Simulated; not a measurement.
Values for one crystal, relaxed and computed with PBE in a plane-wave PAW code; other levels are named.

```yaml
volume_per_atom: 11.22 Å³
electronic_character: metallic (no gap)
Density of states at the Fermi level: 0.40 states/eV per atom (mean over ±0.08 eV)
Formation energy from the elements (no fitted shifts): -0.67 eV/atom
```

Q: Pick the material that matches.
A. Si3P4, I-43d (Si on 12a, P on 16c)
B. SiC, rock salt
C. Er3Si5, P-62m (Er on 3f, Si on 2d, Si on 3g)
D. TiSiB, Cmcm (Si on 4c, B on 4c, Ti on 4c)

A: D, TiSiB, Cmcm (Si on 4c, B on 4c, Ti on 4c)

The start of the workflow was typed in or built on a structure type; neither database checked (COD, Materials Project) lists it. Whether it is the stable phase at ambient conditions was not checked. The cell was relaxed with PBE under the symmetry of its start; its stability against distortions is not shown here. No spin polarisation was allowed. The references are the lowest solids computed at this level, not always the standard phases.

Potentials: the earlier of the program's two PAW sets.
